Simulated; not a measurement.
## C: computed property card

C:
```
C
1.0
    1.25154     0.72258     6.21250
   -1.25154     0.72258     6.21250
    0.00000    -1.44515     6.21250
C
6
Direct
  0.73567   0.73567   0.73567
  0.81935   0.81935   0.81935
  0.18065   0.18065   0.18065
  0.26433   0.26433   0.26433
  0.95879   0.95879   0.95879
  0.04121   0.04121   0.04121
```

Space group R-3m (No. 166); conventional cell a = b = 2.5031 Å, c = 18.6375 Å, α = β = 90.00°, γ = 120.00°.

Method: DFT-PBEsol with PAW potentials. Geometry: relaxed at this level of theory. Other levels are named where they apply.

Cell and energy:

Volume per atom: 5.62 Å³
Density: 3.55 g/cm³

Electronic structure:

- Band gap = 4.39 eV (indirect)
- Valence-band maximum = at Γ
- Conduction-band minimum = off the standard path, at k = (0.188, -0.445, -0.445) in fractions of the reciprocal vectors
- Smallest direct gap on the standard path = 5.15 eV
- Electron effective mass = 0.21, 0.95, 2.7 mₑ (principal values)
- Hole effective mass, band 1 of 2 at the edge = 0.65 along x, 0.68 along z (mₑ)
- Hole effective mass, band 2 of 2 at the edge = 0.27 along x, 0.68 along z (mₑ)
- HSE06 gap on the PBEsol cell = 5.68 eV

Mechanics:

- Bulk modulus (Birch–Murnaghan fit) = 450 GPa
- Pressure derivative B′ = 3.7
- Elastic constants (relaxed ions, GPa) = C11 = 1200, C12 = 107, C13 = 34.3, C14 = 17.5, C33 = 1290, C44 = 474
- Mechanical stability = stable (all eigenvalues of C positive)
- Hill bulk and shear moduli = 450 and 531 GPa
- Young's modulus = 1140 GPa
- Poisson's ratio = 0.08
- Debye temperature from the elastic constants = 2240 K

Dielectric response:

* **Electronic dielectric constant ε∞ (DFPT)**: 5.74 (xx = yy), 6.00 (zz)

Phonons:

- Highest zone-centre frequency = 1308 cm⁻¹
- Zone-centre stability = no imaginary mode at Γ

The start of the workflow was typed in or built on a structure type; the Crystallography Open Database files this formula in space group No. 166, but the cells were not matched. It is not the phase usual at ambient conditions (space group No. 194, 227). The PBEsol relaxation kept the symmetry of its start.

Potentials: the earlier of the program's two PAW sets. The files were generated under PBE; for other functionals the program regenerates the frozen cores, and for LDA and PBEsol the local potential too.
